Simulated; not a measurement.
### Question
SiMo₃ (A15 (Cr3Si type), Pm-3n) is relaxed with plane-wave PAW r²SCAN. What lattice parameters of the conventional cell result?

### Answer
a = 4.883 Å.

### Question
Is it a metal or does it have a gap at this level?

### Answer
No gap at this level.

Symmetry was held in the r²SCAN relaxation. The run is not spin-polarised. Scalar-relativistic: spin–orbit coupling is off unless named, which matters more the heavier the elements.

Potentials: the later of the program's two PAW sets.
